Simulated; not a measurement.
**Trial structures of Pb₃GeTe₄**

Pb₃GeTe₄ was placed in 4 structures, taken from a database of computed structures, borrowed from other compounds or built from prototypes, and relaxed with PBEsol and then r2SCAN+rVV10 in a plane-wave code, symmetry kept. Energies are static, from a final single point; gaps are the least over its mesh and special points. Computed values for non-magnetic cells; some structures come from databases, others from prototypes and may be hypothetical.

```tsv
start	ends in	volume (Å³/atom)	energy, r2SCAN+rVV10 (meV/atom)	gap, r2SCAN+rVV10 (eV)	shaken (PBEsol)
TiP4W3 type (No. 6)	Pm	33.78	18	0.44	undecided on its mesh
MnB4W3 type (No. 25)	Pmm2	32.38	33	0.82	falls 51 meV
database cell P4/mmm (8 atoms)	P4/mmm	32.42	0	0.72	falls 13 meV
KZn4P3 type (No. 166)	R-3m	36.51	219	unsettled	falls 207 meV
```
Energies count from the lowest cell; the last column tells what a randomly displaced small cell does when relaxed without symmetry, which tests only the distortions that fit it.

Of the symmetric cells the lowest is the one started from database cell P4/mmm (8 atoms), which ends in P4/mmm (No. 123), 18 meV an atom below the next (TiP4W3 type (No. 6)). Other structures, not tried here, could lie lower.

The cells shaken are PBEsol's, whose volumes can differ from those tabled by ten per cent. The falls are PBEsol's, in meV an atom on the shaken cell's own mesh; a cell that falls isn't a minimum, and its place in the table may change once it distorts.

The cells in order of energy (the first three):
- database cell P4/mmm (8 atoms): P4/mmm, 32.42 Å³ an atom. Around Ge lie 6 Te at 3.04–3.19 Å; around Te lie 1 Ge at 3.04 Å and 5 Pb at 3.19–3.34 Å; around Te lie 2 Pb at 3.15 Å and 4 Ge at 3.19 Å; around Te lie 6 Pb at 3.19–3.23 Å; around Pb lie 6 Te at 3.15–3.23 Å; around Pb lie 6 Te at 3.19–3.34 Å.
- TiP4W3 type (No. 6): Pm, 33.78 Å³ an atom. Ge is surrounded by 3 Te at 2.80–2.87 Å; Te is surrounded by 1 Ge at 2.80 Å and 5 Pb at 3.16–3.47 Å; Te is surrounded by 5 Pb at 3.09–3.32 Å; Te is surrounded by 4 Pb at 3.08–3.33 Å; Te is surrounded by 2 Ge at 2.87 Å and 4 Pb at 3.18–3.65 Å; Pb is surrounded by 6 Te at 3.08–3.51 Å; Pb is surrounded by 6 Te at 3.16–3.33 Å; Pb is surrounded by 6 Te at 3.11–3.65 Å.
- MnB4W3 type (No. 25): Pmm2, 32.38 Å³ an atom. 

The lowest symmetric cell:
```yaml
crystal:
  lattice:
    - [4.50851, 0.00000, 0.00000]
    - [0.00000, 4.50851, 0.00000]
    - [0.00000, 0.00000, 12.75873]
  atoms:
    - { symbol: Ge, position: [0.00000, 0.00000, 0.00000] }
    - { symbol: Te, position: [0.00000, 0.00000, 0.23832] }
    - { symbol: Te, position: [0.50000, 0.50000, 0.00000] }
    - { symbol: Te, position: [0.00000, 0.00000, 0.76168] }
    - { symbol: Te, position: [0.50000, 0.50000, 0.50000] }
    - { symbol: Pb, position: [0.50000, 0.50000, 0.75321] }
    - { symbol: Pb, position: [0.00000, 0.00000, 0.50000] }
    - { symbol: Pb, position: [0.50000, 0.50000, 0.24679] }
```

Spin-orbit coupling is left out; in compounds of Pb, Bi, Tl or Hg it can lower a gap by up to about 1 eV, split its edges or invert the bands.

Wall time of the runs with 8 atoms in the input: r2SCAN+rVV10 single point (4 runs), 23 to 67 s each; PBEsol relaxation (8 runs), 22 s to 7.2 min each; r2SCAN+rVV10 relaxation (4 runs), 62 s to 6.9 min each. They ran on 4 threads of various AMD EPYC and Arm Neoverse processors. Launch command: `dft run input.yaml --threads 4 --pin off --max-ram 4608MiB --backend cpu --events-out ev --progress --plain --runs-dir out`. Each time covers all that its run computed. The hosts were shared with other jobs. The program was a development build.
